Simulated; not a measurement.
ZrB2 (P6/mmm), relaxed with r²SCAN (plane waves, PAW): a = 3.167 Å, b = 3.167 Å, c = 3.552 Å, α = 90.00°, β = 90.00°, γ = 120.00°.

| Property | Value |
|---|---|
| ΔH_f (eV/atom) | -1.07 |
| B₀ by P(V) fit (GPa) | 242 |
| K_Hill (GPa) | 243 |
| G_Hill (GPa) | 239 |
| highest Γ mode, no LO–TO term (cm⁻¹) | 775 |
| Θ_D (K) | 941 |

Problem. The same phase is relaxed and computed with LDA in the same code. What are the cell and these values now?

Solution. a = b = 3.1328 Å, c = 3.4892 Å, α = β = 90.00°, γ = 120.00°.

- ΔH_f (eV/atom): -1.08
- B₀ by P(V) fit (GPa): 260
- K_Hill (GPa): 261
- G_Hill (GPa): 251
- highest Γ mode, no LO–TO term (cm⁻¹): 795
- Θ_D (K): 959

All cells were relaxed under the symmetry of their starts (and spin orders); stability against distortions was not tested throughout. Named crystals with no word on spin ran without spin polarisation. Scalar-relativistic: spin–orbit coupling is off unless named, which matters more the heavier the elements.

Potentials: the earlier of the program's two PAW sets. The files were generated under PBE; for other functionals the program regenerates the frozen cores, and for LDA and PBEsol the local potential too.

The program is a plane-wave DFT code.

Formation energies count from the lowest solids of the elements computed at the same level, not from gases.
